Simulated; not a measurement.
A run. Input:

Input:
```yaml
crystal:
  lattice:
    - [0.0, 3.5911682414, 3.5911682414]
    - [3.5911682414, 0.0, 3.5911682414]
    - [3.5911682414, 3.5911682414, 0.0]
  atoms:
    - { symbol: K, position: [0.0, 0.0, 0.0] }
    - { symbol: I, position: [0.5, 0.5, 0.5] }
kpoints:
  mp_grid: { grid: [7, 7, 7] }
  band_path:
    path:
      - [[0.0, 0.0, 0.0], [0.5, 0.0, 0.5], [0.625, 0.25, 0.625]]  # Γ-X-U
      - [[0.375, 0.375, 0.75], [0.0, 0.0, 0.0], [0.5, 0.5, 0.5], [0.5, 0.25, 0.75], [0.5, 0.0, 0.5]]  # K-Γ-L-W-X
      - [VBM, CBM]
    npoints: 18
basis: { xc_grid: 2 }
hamiltonian:
  xc: pbe
  pseudopotentials: { kind: paw }
scf:
  n_extra_bands: 8
  convergence: { dr2_threshold: 0.0000000001 }
  occupations: { method: fixed }
checkpoint: { write: static.run }
output:
  forces: true
  stress: true
  eigenvalues: true
  cutoff_correction: 700 eV
  dos:
    e_range: [-15.0, 12.0]
    de: 0.05
    nscf_kmesh: { grid: [10, 10, 10] }
    projected: { site_lists: { cell: [I, K] } }
```

Output (shortened):

```
Pseudopotential: K, paw, valence charge 9
Pseudopotential: I, paw, valence charge 17
Functional definition: PBE
Crystal: 2 atoms, lattice volume = 92.627 Å³
Basis set: ecut = 420 eV, 1837 PW (Γ), exchange–correlation on 72×72×72 points (8 copies of the dense FFT grid, shifted against one another)
Bands: 21, of which v1, the nominal top of the filled ones, is band 13 counted from 1 (12 counted from 0)
Symmetry: 48 space group operations
Space group: Fm-3m (ITA 225), of the structure as read, at distance tolerance 4.5e-5 Å
k-points: 20 of 343
SCF iter   1: F=—  HF=-9053.698142 eV  |F-HF|=—  |Δ(HF+E_count)|=         —  Δρ=1.93e-4  dr2=1.99e-5  ethr=1.77e-3  ⟨swp⟩=5.9  Hψ=1860  notcnv=0  defer=116
preconditioner: auto → none
SCF iter   2: F=—  HF=-9053.697694 eV  |F-HF|=—  |Δ(HF+E_count)|=   4.47e-4  Δρ=1.68e-4  dr2=4.24e-5  ethr=7.66e-8  ⟨swp⟩=3.2  Hψ=1114  notcnv=0  defer=118
SCF iter   3: F=—  HF=-9053.697689 eV  |F-HF|=—  |Δ(HF+E_count)|=   5.31e-6  Δρ=6.21e-5  dr2=3.05e-6  ethr=7.66e-8  ⟨swp⟩=2.0  Hψ=639  notcnv=0  defer=118
SCF iter   4: F=—  HF=-9053.697698 eV  |F-HF|=—  |Δ(HF+E_count)|=   9.49e-6  Δρ=1.67e-5  dr2=1.63e-7  ethr=1.17e-8  ⟨swp⟩=2.0  Hψ=639  notcnv=0  defer=117
SCF iter   5: F=—  HF=-9053.697700 eV  |F-HF|=—  |Δ(HF+E_count)|=   1.34e-6  Δρ=4.79e-6  dr2=3.31e-8  ethr=6.26e-10  ⟨swp⟩=2.0  Hψ=639  notcnv=0  defer=110
SCF iter   6: F=—  HF=-9053.697700 eV  |F-HF|=—  |Δ(HF+E_count)|=   1.45e-8  Δρ=1.70e-6  dr2=4.39e-9  ethr=1.27e-10  ⟨swp⟩=2.0  Hψ=639  notcnv=0  defer=109
SCF iter   7: F=—  HF=-9053.697700 eV  |F-HF|=—  |Δ(HF+E_count)|=   2.31e-9  Δρ=5.19e-7  dr2=3.19e-10  ethr=1.69e-11  ⟨swp⟩=2.0  Hψ=639  notcnv=0  defer=109
SCF iter   8: F=-9053.697700 eV  HF=-9053.697700 eV  |F-HF|=2.18e-11  |Δ(HF+E_count)|=  2.15e-10  Δρ=1.19e-7  dr2=1.73e-11  ethr=1.00e-12  ⟨swp⟩=12.5  Hψ=2848  notcnv=0
SCF 1 converged in 8 iterations: F = -9053.697700 eV  dr2 = 1.73e-11
NSCF: frozen V_eff on 16 k-points
NSCF: frozen V_eff on 10 k-points
NSCF: frozen V_eff on 2 k-points
NSCF: frozen V_eff on 2 k-points
NSCF: frozen V_eff on 2 k-points
NSCF: frozen V_eff on 2 k-points
NSCF: frozen V_eff on 129 k-points
NSCF: frozen V_eff on 47 k-points
SCF converged after 8 iterations
Free energy (F): -9053.697700 eV
Harris-Foulkes:  -9053.697700 eV  (|F-HF|=2.18e-11)
Internal energy: -9053.697700 eV  (E = F + TS)
E sigma→0 (E₀):  -9053.697700 eV
Estimated correction to a cutoff of 700 eV: -0.000993 eV
Fermi energy:    1.892111 eV
--- Per-component energies (eV) ---
  E_band       = -531.233705
  E_kinetic    = 442.607411
  E_local      = -2887.722121  (includes V_loc(G=0)·N_el)
  E_nonlocal   = -77.462742
  E_hartree    = 1365.945087
  E_xc         = -263.263702
  E_vxc        = -293.496937  (∫ρ·V_xc dr)
  E_paw        = -5599.002462  (= ΣΔE_a)
  E_vpaw       = -447.049224  (= ΣTr[D̂ρ^β])
  E_aug_tail   = -0.000010  (compensation charges beyond the density's cutoff)
  E_ewald      = -2034.799160
  E_smearing   =  0.000000  (= −TS)
  E_closure    = 0.000000  (closes the sum)
  Σ components = -9053.697700   (vs F -9053.697700, Δ=0.00e0)
  [band-id]    e_kinetic+e_local+e_nonlocal+2·e_hartree+e_vxc+e_vpaw+e_augmentation_tail = -531.233449   (vs E_band -531.233705, Δ=2.56e-4)
--- Forces (eV/Å), atoms counted from 1 ---
  atom   1  K      0.00000000     0.00000000     0.00000000
  atom   2  I      0.00000000     0.00000000     0.00000000
  max |Σ_I F_I| component: 0.0 eV/Å
--- Stress (GPa, compression-positive) ---
       -0.000097       0.000000       0.000000
        0.000000      -0.000097       0.000000
        0.000000       0.000000      -0.000097
  P = ⅓ Tr σ = -0.0001 GPa (-0.001 kbar)
--- Band table (eV; the first three rows and the last of 20) ---
  k-point 0: bands = ["-40.8107", "-40.8107", "-40.8083", "-40.8083", "-40.8083", "-26.6924", "-10.1747", "-10.1747", "-10.1747", "-8.5396", "1.8921", "1.8921", "1.8921", "5.7477", "8.4131", "8.4131", "8.4131", "9.0994", "9.0994", "11.6121", "14.2655"]
  k-point 1: bands = ["-40.8107", "-40.8107", "-40.8083", "-40.8083", "-40.8083", "-26.6921", "-10.1971", "-10.1750", "-10.1750", "-8.4969", "1.5972", "1.8319", "1.8319", "6.2069", "8.3242", "8.6199", "8.6199", "9.3127", "9.3127", "12.2411", "13.0263"]
  k-point 2: bands = ["-40.8107", "-40.8107", "-40.8083", "-40.8083", "-40.8083", "-26.6915", "-10.2441", "-10.1759", "-10.1759", "-8.4034", "1.0722", "1.7042", "1.7042", "6.9938", "8.5507", "9.1413", "9.1413", "9.9180", "9.9180", "11.6733", "12.4686"]
  k-point 19: bands = ["-40.8107", "-40.8107", "-40.8083", "-40.8083", "-40.8082", "-26.6904", "-10.2223", "-10.2015", "-10.1899", "-8.3695", "1.1664", "1.1816", "1.4560", "7.9776", "8.5113", "8.7165", "9.9168", "10.5480", "11.0604", "11.7270", "11.9233"]
```

Cost: roughly 8 core-seconds on shared cores.

Symmetry was held in the PBE relaxation. Scalar-relativistic: spin–orbit coupling is off unless named, which matters more the heavier the elements.

Potentials: the later of the program's two PAW sets.

The program is a plane-wave DFT code.
